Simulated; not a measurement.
Input and command of a calculation (plane waves; scalar-relativistic PAW potentials unless the input names others):

```yaml
crystal:
  lattice:
    - [5.92909833, 0.0, 0.0]
    - [0.0, 3.56361707, 0.0]
    - [0.0, 0.0, 6.99178186]
  atoms:
    - { symbol: Ca, position: [0.2499644059, 0.25, 0.889823148] }
    - { symbol: Ca, position: [0.7500355941, 0.75, 0.110176852] }
    - { symbol: Ca, position: [0.7499644059, 0.25, 0.610176852] }
    - { symbol: Ca, position: [0.2500355941, 0.75, 0.389823148] }
    - { symbol: F, position: [0.4799150925, 0.25, 0.1641784306] }
    - { symbol: F, position: [0.5200849075, 0.75, 0.8358215694] }
    - { symbol: F, position: [0.9799150925, 0.25, 0.3358215694] }
    - { symbol: F, position: [0.0200849075, 0.75, 0.6641784306] }
    - { symbol: F, position: [0.6428240501, 0.75, 0.425237246] }
    - { symbol: F, position: [0.3571759499, 0.25, 0.574762754] }
    - { symbol: F, position: [0.1428240501, 0.75, 0.074762754] }
    - { symbol: F, position: [0.8571759499, 0.25, 0.925237246] }
basis:
  ecutwfc: 420
kpoints:
  mp_grid: { grid: [4, 6, 4] }
hamiltonian:
  xc: pbe
  pseudopotentials: { kind: paw, source: jth }
scf:
  occupations: { method: gaussian, width: 0.02 }
  eigensolver: { kind: davidson }
output:
  forces: true
  eigenvalues: true
  stress: true
```

```bash
dft run input.yaml --threads 2 --pin off --max-ram 5120MiB --backend cpu --events-out ev --progress --plain --runs-dir out
```

Abridged log:
```
Warning: basis.ecutwfc = 420 eV is below the records' recommended 1500 eV, and the density's cutoff is lower with it unless basis.ecutrho_ratio is high enough to keep the records' density cutoff: compare with a run at a higher cutoff
Warning: <dir> the checks of this Ca dataset prove no rule for summing its radial tables, as where they were carried onto another mesh than they were made on, and Gregory's rule is taken, under which a leading mesh point left out moves its sums only by what lay on the interval it spanned. ...
Warning: <dir> the checks of this F dataset prove no rule for summing its radial tables, as where they were carried onto another mesh than they were made on, and Gregory's rule is taken, under which a leading mesh point left out moves its sums only by what lay on the interval it spanned. ...
Basis set: ecut = 420 eV, 2875 PW (Γ), exchange–correlation on 80×48×96 points (8 copies of the dense FFT grid, shifted against one another)
Bands: 60, of which v1, the nominal top of the filled ones, is band 48 counted from 1 (47 counted from 0)
Symmetry: 8 space group operations
k-points: 36 of 96
SCF iter   1: F=—  HF=-13767.622664 eV  |F-HF|=—  |Δ(HF+E_count)|=         —  Δρ=1.82e-1  dr2=4.74e1  ethr=1.00e-1  ⟨swp⟩=3.5  Hψ=8177  notcnv=0
SCF iter   2: F=—  HF=-13755.982603 eV  |F-HF|=—  |Δ(HF+E_count)|=    1.16e1  Δρ=6.34e-2  dr2=4.32e0  ethr=4.74e-3  ⟨swp⟩=3.4  Hψ=10571  notcnv=0  defer=8
SCF iter   3: F=—  HF=-13754.788103 eV  |F-HF|=—  |Δ(HF+E_count)|=    1.19e0  Δρ=2.29e-2  dr2=1.02e0  ethr=4.50e-3  ⟨swp⟩=3.6  Hψ=5236  notcnv=0  defer=8
SCF iter   4: F=—  HF=-13754.576048 eV  |F-HF|=—  |Δ(HF+E_count)|=   2.12e-1  Δρ=8.72e-3  dr2=1.42e-1  ethr=1.06e-3  ⟨swp⟩=6.9  Hψ=6019  notcnv=0  defer=51
SCF iter   5: F=—  HF=-13754.570654 eV  |F-HF|=—  |Δ(HF+E_count)|=   5.39e-3  Δρ=4.63e-3  dr2=2.10e-2  ethr=1.48e-4  ⟨swp⟩=6.5  Hψ=6894  notcnv=0  defer=38
SCF iter   6: F=—  HF=-13754.567722 eV  |F-HF|=—  |Δ(HF+E_count)|=   2.93e-3  Δρ=1.03e-3  dr2=9.44e-4  ethr=2.19e-5  ⟨swp⟩=3.2  Hψ=5093  notcnv=0  defer=6
automatic band count: iteration 6 solves 54 bands in place of 60: the levels show a gap, and the empty bands left out lie too high to hold charge; the band table lists the bands solved (type scf.n_extra_bands for more)
SCF iter   7: F=—  HF=-13754.568811 eV  |F-HF|=—  |Δ(HF+E_count)|=   1.09e-3  Δρ=2.54e-4  dr2=6.05e-5  ethr=9.83e-7  ⟨swp⟩=3.8  Hψ=4901  notcnv=0  defer=9
SCF iter   8: F=—  HF=-13754.568479 eV  |F-HF|=—  |Δ(HF+E_count)|=   3.32e-4  Δρ=4.15e-5  dr2=2.50e-6  ethr=6.30e-8  ⟨swp⟩=3.1  Hψ=5295  notcnv=0
SCF iter   9: F=-13754.568480 eV  HF=-13754.568480 eV  |F-HF|=5.06e-8  |Δ(HF+E_count)|=   1.65e-6  Δρ=6.64e-6  dr2=6.11e-8  ethr=2.60e-9  ⟨swp⟩=4.0  Hψ=4707  notcnv=0
SCF 1 converged in 9 iterations: F = -13754.568480 eV  dr2 = 6.11e-8
  Residual-converged pass: ⟨swp⟩=3.9  Hψ=5510  notcnv=0  max |occ|·‖R‖ = 6.6e-6 eV (tolerance 6.7e-6 eV) dr2=6.06e-8  dr2_onsite=1.67e-9  max |Δocc| = 0.0e0
SCF converged after 9 iterations
Free energy (F): -13754.568480 eV
Harris-Foulkes:  -13754.568480 eV  (|F-HF|=5.06e-8)
Internal energy: -13754.568480 eV  (E = F + TS)
E sigma→0 (E₀):  -13754.568480 eV
Fermi energy:    8.341724 eV
--- Forces (eV/Å), atoms counted from 1 ---
  atom   1  Ca     0.00677204     0.00000000    -0.00268166
  atom   2  Ca    -0.00677204     0.00000000     0.00268166
  atom   3  Ca     0.00677204     0.00000000     0.00268166
  atom   4  Ca    -0.00677204     0.00000000    -0.00268166
  atom   5  F      0.00546865     0.00000000    -0.01332702
  atom   6  F     -0.00546865     0.00000000     0.01332702
  atom   7  F      0.00546865     0.00000000     0.01332702
  atom   8  F     -0.00546865     0.00000000    -0.01332702
  atom   9  F      0.01218568     0.00000000    -0.00277844
  atom  10  F     -0.01218568     0.00000000     0.00277844
  atom  11  F      0.01218568     0.00000000     0.00277844
  atom  12  F     -0.01218568     0.00000000    -0.00277844
--- Stress (GPa, compression-positive) ---
        3.535397       0.000000       0.000000
        0.000000       3.702956       0.000000
        0.000000       0.000000       3.345182
  P = ⅓ Tr σ = 3.5278 GPa (35.278 kbar)
```

Apart from outputs, empty bands and the relaxation, which only the reference makes, the input differs from a reference run on usual settings in scf.eigensolver.kind: not typed → "davidson"; hamiltonian.pseudopotentials: not typed → {"kind": "paw", "source": "jth"}. The reference, at the same geometry, ended its own course with pressure 3.63 GPa, largest force 0.003 eV/Å, gap on the mesh 7.83 eV. This run converged in 9 SCF iterations with a total energy on another zero, pressure 3.53 GPa, largest force 0.014 eV/Å, gap on the mesh 7.81 eV. 

It took 16 s on 2 threads of Arm Neoverse V1 (shared host), peak memory 0.47 GiB.